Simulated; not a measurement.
NbN:
```cif
data_NNb
_chemical_formula_sum 'Nb1 N1'
_space_group_name_H-M_alt 'P 1'
_space_group_IT_number 1
_cell_length_a 2.93500
_cell_length_b 2.93500
_cell_length_c 2.85656
_cell_angle_alpha 90.000
_cell_angle_beta 90.000
_cell_angle_gamma 120.000
loop_
_space_group_symop_operation_xyz
  'x, y, z'
loop_
_atom_site_label
_atom_site_type_symbol
_atom_site_fract_x
_atom_site_fract_y
_atom_site_fract_z
_atom_site_occupancy
Nb1 Nb 0.66667 0.33333 0.50000 1
N1 N 0.33333 0.66667 0.00000 1
```

This is the PBEsol-relaxed structure.

**Question.** All from PBEsol in a plane-wave PAW code, unless another level is named. Give the electronic character.

**Answer.** metallic (no gap).

**Question.** Predict the density of states at the Fermi level.

**Answer.** 0.11 states/eV per atom (mean over ±0.08 eV).

**Question.** Predict the formation energy from the elements (no fitted shifts).

**Answer.** -128 kJ/mol-atom.

**Question.** And the gap with spin–orbit coupling?

**Answer.** none (metallic).

Space group P-6m2. The first step of the workflow began from a Materials Project structure, measured or hypothetical; the Crystallography Open Database files this formula in space group No. 187, but the cells were not matched. It is not the phase usual at ambient conditions (space group No. 225). The PBEsol relaxation kept the symmetry of its start; its stability against distortions is not shown here. The run is not spin-polarised. The references are the lowest solids computed at this level, not always the standard phases (solids in place of the gases). Spin–orbit coupling is left out wherever it is not named.

Potentials: the later of the program's two PAW sets.
